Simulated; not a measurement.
Task: Monolayer YB (hexagonal MBene M2B2-type, P6/mmm in the vacuum cell, 4 atoms) is relaxed with PBE in a plane-wave PAW code. What in-plane lattice and thickness result?

Result: a = 3.292 Å; 3.76 Å between the outermost nuclei.

Electronic character: metallic. Work function: 3.74 eV. Gap with spin–orbit coupling: none. Highest zone-centre frequency: 659 cm⁻¹. Dynamical stability at Γ: no clearly imaginary mode.

The layer was typed in or built on a layer type; whether it exists free-standing was not checked. The cell was relaxed with PBE under the symmetry of its start. The run is not spin-polarised. As this level gives no gap, phonon frequencies hold no LO–TO term and depend on the k-mesh and smearing (Fermi–Dirac, 0.1 eV here). Spin–orbit coupling is left out wherever it is not named.

Potentials: the later of the program's two PAW sets.
